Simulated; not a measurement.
InGaP2:
```cif
data_Ga3In3P6
_chemical_formula_sum 'In3 Ga3 P6'
_space_group_name_H-M_alt 'R3m :H'
_space_group_IT_number 160
_space_group_name_Hall 'R 3 -2"'
_cell_length_a 3.96396
_cell_length_b 3.96396
_cell_length_c 19.51229
_cell_angle_alpha 90.000
_cell_angle_beta 90.000
_cell_angle_gamma 120.000
loop_
_atom_site_label
_atom_site_type_symbol
_atom_site_symmetry_multiplicity
_atom_site_Wyckoff_symbol
_atom_site_fract_x
_atom_site_fract_y
_atom_site_fract_z
_atom_site_occupancy
In1 In 3 a 0.00000 0.00000 0.49924 1
Ga1 Ga 3 a 0.00000 0.00000 0.99998 1
P1 P 3 a 0.00000 0.00000 0.88069 1
P2 P 3 a 0.00000 0.00000 0.37010 1
```
(The calculation used a cell of 4 atoms; values per cell refer to that cell.)

Relaxed at zero pressure with the unnamed program at the LDA level (PAW).

Task: The volume is raised by 6 % and shape and atoms relax at that volume. What pressure results, and how do the axes share the change?

Result: -4.0 GPa; a 2.0 %, b 2.0 %, c 1.8 %; the energy rises by 17 meV/atom.

Task: The gap sampled on the k-mesh is 0.68 eV before. And after?

Result: 0.40 eV.

Task: Give the new structure.

Result: 
Space group R3m, hexagonal axes (No. 160); a = 4.045 Å, b = 4.045 Å, c = 19.866 Å, α = 90.00°, β = 90.00°, γ = 120.00°

| atom | site | symmetry | x | y | z |
|---|---|---|---|---|---|
| In | 3a | 3m | 0.0000 | 0.0000 | 0.4997 |
| Ga | 3a | 3m | 0.0000 | 0.0000 | 0.9997 |
| P | 3a | 3m | 0.0000 | 0.0000 | 0.8803 |
| P | 3a | 3m | 0.0000 | 0.0000 | 0.3703 |

The phase is kept; no other phase was compared at this pressure.

The first step of the workflow began from a Materials Project structure, measured or hypothetical; the Crystallography Open Database copy checked does not list it. With In and Ga taken as one species the cell has the higher symmetry F-43m, so it may be an ordered model of a mixed-site phase. Whether it is the stable phase at ambient conditions was not checked. Symmetry was held in the LDA relaxation; of distortions, only those at the zone centre were tested. Spin–orbit coupling is left out wherever it is not named.

Potentials: the later of the program's two PAW sets.
